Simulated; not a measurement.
Here is the system:

SiO2:
```cif
data_O6Si3
_chemical_formula_sum 'Si3 O6'
_space_group_name_H-M_alt 'P 1'
_space_group_IT_number 1
_cell_length_a 4.94920
_cell_length_b 4.94920
_cell_length_c 5.44188
_cell_angle_alpha 90.000
_cell_angle_beta 90.000
_cell_angle_gamma 120.000
loop_
_space_group_symop_operation_xyz
  'x, y, z'
loop_
_atom_site_label
_atom_site_type_symbol
_atom_site_fract_x
_atom_site_fract_y
_atom_site_fract_z
_atom_site_occupancy
Si1 Si 0.52964 0.52964 0.00000 1
Si2 Si 0.47036 0.00000 0.33333 1
Si3 Si 0.00000 0.47036 0.66667 1
O1 O 0.26694 0.41251 0.78550 1
O2 O 0.58749 0.85443 0.11884 1
O3 O 0.14557 0.73306 0.45217 1
O4 O 0.41251 0.26694 0.21450 1
O5 O 0.85443 0.58749 0.88116 1
O6 O 0.73306 0.14557 0.54783 1
```

This is the PBEsol-relaxed structure.

Q: All from PBEsol in a plane-wave PAW code, unless another level is named. Estimate the HSE06 gap on the PBEsol cell.

A: 7.67 eV.

Q: And the formation energy from the elements (no fitted shifts)?

A: -2.81 eV/atom.

Q: What about the smallest direct gap on the standard path?

A: 6.01 eV.

Q: What about the weight of the valence-edge state by species (Voronoi cells)?

A: O 97 %, Si 3 %.

Q: Give the valence-band maximum.

A: at K.

Space group P3_121. The PBEsol relaxation kept the symmetry of its start. The references are the lowest solids computed at this level, not always the standard phases (solids in place of the gases).

Potentials: the earlier of the program's two PAW sets. The files were generated under PBE; for other functionals the program regenerates the frozen cores, and for LDA and PBEsol the local potential too.
